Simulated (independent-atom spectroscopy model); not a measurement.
## Angle-resolved photoemission from 0.32 nm GaAs on InP

Model calculation of the angle-resolved photoelectron peak ratio of a uniform film on a substrate, with effective attenuation lengths from TPP-2M inelastic mean free paths (nominal band gaps) corrected for elastic scattering by the single-scattering albedo, Dirac-Hartree-Slater cross sections, magic-angle geometry in the dipole approximation. Angles are from the surface normal. Film GaAs (4.98 g/cm³) on InP (4.81 g/cm³), photon energy 1486.7 eV, peaks Ga 2p3/2 (film) and In 3d5/2 (substrate).

Attenuation lengths: 0.852 nm for the film peak in the film, 1.93 nm for the substrate peak in the film and 1.98 nm in the substrate.

The ratio is R = R∞·[1 − exp(−d/(L_f cos θ))]/exp(−d/(L_s cos θ)), with L_f and L_s the first two lengths and R∞ = 0.7306 the ratio of the bulk signals, which holds the third.

```
emission angle (°)  film/substrate ratio
                 0                 0.270
                10                 0.274
                20                 0.287
                30                 0.311
                40                 0.351
                45                 0.380
                50                 0.418
                55                 0.468
```
